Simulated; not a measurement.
BeS:
```cif
data_Be4S4
_chemical_formula_sum 'Be4 S4'
_space_group_name_H-M_alt 'Pnma'
_space_group_IT_number 62
_space_group_name_Hall '-P 2ac 2n'
_cell_length_a 5.92054
_cell_length_b 3.48543
_cell_length_c 5.96941
_cell_angle_alpha 90.000
_cell_angle_beta 90.000
_cell_angle_gamma 90.000
loop_
_space_group_symop_operation_xyz
  'x, y, z'
  '-x, -y, -z'
  '-x+1/2, -y, z+1/2'
  'x+1/2, y, -z+1/2'
  'x+1/2, -y+1/2, -z+1/2'
  '-x+1/2, y+1/2, z+1/2'
  '-x, y+1/2, -z'
  'x, -y+1/2, z'
loop_
_atom_site_label
_atom_site_type_symbol
_atom_site_symmetry_multiplicity
_atom_site_Wyckoff_symbol
_atom_site_fract_x
_atom_site_fract_y
_atom_site_fract_z
_atom_site_occupancy
Be1 Be 4 c 0.14523 0.25000 0.90518 1
S1 S 4 c 0.21755 0.75000 0.08492 1
```

This is the r²SCAN+D4-relaxed structure.

**Question.** All from plane-wave PAW r²SCAN+D4, unless another level is named. Estimate the Bader charges.

**Answer.** Be +1.68, S -1.68 e.

The start of the workflow was typed in or built on a structure type; neither database checked (COD, Materials Project) lists it. COD files the formula under space group No. 216, so this cell is another polymorph or a model. Its standing as an ambient phase is unchecked. The cell was relaxed with r²SCAN+D4 under the symmetry of its start; whether a distortion lowers the energy is not shown. The volume moved by 24 % from the start of the relaxation.

Potentials: the later of the program's two PAW sets.
